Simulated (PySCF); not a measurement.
A molecule has these computed properties:

```
Property                                                                                              Result
------------------------------------------------------------------------------------------------  ----------
mean static polarisability (ωB97X/def2-TZVPD, PySCF; gas phase, geometry B3LYP-D3(BJ)/def2-TZVP)  44.4 bohr³
dipole moment (ωB97X/def2-TZVPD, PySCF; gas phase, geometry B3LYP-D3(BJ)/def2-TZVP)                   1.54 D
mean static polarisability (PBE/def2-TZVPD, PySCF; gas phase, geometry B3LYP-D3(BJ)/def2-TZVP)    45.8 bohr³
highest occupied level (PBE/def2-TZVPD, PySCF; gas phase, geometry B3LYP-D3(BJ)/def2-TZVP)          -5.93 eV
dipole moment (PBE/def2-TZVPD, PySCF; gas phase, geometry B3LYP-D3(BJ)/def2-TZVP)                     1.35 D
highest occupied level (ωB97X/def2-TZVPD, PySCF; gas phase, geometry B3LYP-D3(BJ)/def2-TZVP)        -9.46 eV
orbital gap (PBE/def2-TZVPD, PySCF; gas phase, geometry B3LYP-D3(BJ)/def2-TZVP)                      2.40 eV
orbital gap (ωB97X/def2-TZVPD, PySCF; gas phase, geometry B3LYP-D3(BJ)/def2-TZVP)                    9.04 eV
```

Q: Which substance is it?
(A) the cation ClSi⁺ (SMILES [Si+]Cl)
(B) C2H6Se (SMILES C[Se]C)
(C) HClSe (SMILES Cl[SeH])
(D) CdSe (SMILES [Se]=[Cd])

A: C, HClSe (SMILES Cl[SeH]). The others differ: CdSe (SMILES [Se]=[Cd]), run as a closed-shell singlet, has orbital gap 0.25 eV (PBE/def2-TZVPD, PySCF) and dipole moment 6.03 D (ωB97X/def2-TZVPD, PySCF; gas phase, geometry PBE0-D3(BJ)/def2-TZVP); the cation ClSi⁺ (SMILES [Si+]Cl) has highest occupied level -15.04 eV (PBE/def2-TZVPD, PySCF; gas phase, geometry PBE-D3(BJ)/def2-TZVPD) and orbital gap 4.54 eV (PBE/def2-TZVPD, PySCF; gas phase, geometry PBE-D3(BJ)/def2-TZVPD); C2H6Se (SMILES C[Se]C) has orbital gap 4.14 eV (PBE/def2-TZVPD, PySCF; gas phase, geometry PBE-D3(BJ)/def2-SVP) and mean static polarisability 59.5 bohr³ (PBE/def2-TZVPD, PySCF; gas phase, geometry PBE-D3(BJ)/def2-SVP).
